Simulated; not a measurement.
**Zone-centre modes in SrCaI4**

Level of theory: DFT PBE, scalar-relativistic, plane waves, PAW. The runs took a 420 eV cutoff, a Γ-centred 4×4×6 mesh and Gaussian smearing (0.05 eV). No spin polarisation.

Zero of the scan (relaxed at this level; it needn't be the usual structure):

```
CELL_PARAMETERS angstrom
5.39465 -5.39347 0.00000
5.39465 5.39347 0.00000
0.00000 0.00000 4.82294
ATOMIC_POSITIONS crystal
Sr 0.00000 0.00000 0.00000
Ca 0.50000 0.50000 0.50000
I 0.20558 0.20558 0.50000
I 0.69088 0.30912 0.00000
I 0.30912 0.69088 0.00000
I 0.79442 0.79442 0.50000
```

Harmonic modes by finite displacements of 0.02 Å, without the LO–TO term.

Q: At this geometry, is the structure stable against these modes?

A: Barely, if at all: no mode is imaginary beyond 10 cm⁻¹, but one beside the three translations lies at 9i cm⁻¹, within the noise of such a run.

Q: List the wavenumbers in cm⁻¹.

A: 9i, 0, 0, 0, 31, 35, 38, 39, 62, 68, 86, 100, 104, 114, 123, 142, 147, 165.

Cost: 1 run of about 7 core-minutes, on Arm Neoverse V1 (shared hosts).